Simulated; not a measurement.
Task: Each is relaxed and computed with DFT-PBE with PAW potentials. Which is the only metal?
A. GeSe, wurtzite
B. ZrSe2, R3m (Zr on 3a, Se on 3a, Se on 3a)
C. ZrGe2, MoSi2 or CaC2 type
D. BaZrO3, cubic perovskite

Result: C, ZrGe2, MoSi2 or CaC2 type. ZrGe2: metal; GeSe: gap 0.91 eV (indirect); BaZrO3: gap 3.18 eV (indirect); ZrSe2: gap 0.47 eV (indirect). Constructed cells (a structure type filled with these elements, in neither database checked): ZrGe2, MoSi2 or CaC2 type; GeSe, wurtzite; ZrSe2, R3m (Zr on 3a, Se on 3a, Se on 3a). Not the usual ambient phase: GeSe, wurtzite; ZrGe2, MoSi2 or CaC2 type (usually ZrSi2 type); ZrSe2, R3m (usually CdI2 type). Weakly bound layers, chains or molecules computed without a dispersion correction, so cells and soft constants are ill determined: ZrSe2, R3m (Zr on 3a, Se on 3a, Se on 3a). Unstable at this level: BaZrO3, cubic perovskite. All cells were relaxed under the symmetry of their starts (and spin orders); stability against distortions was not tested throughout. Rows with no word on spin ran without spin polarisation. Spin–orbit coupling is left out wherever it is not named.

Potentials: the later of the program's two PAW sets.
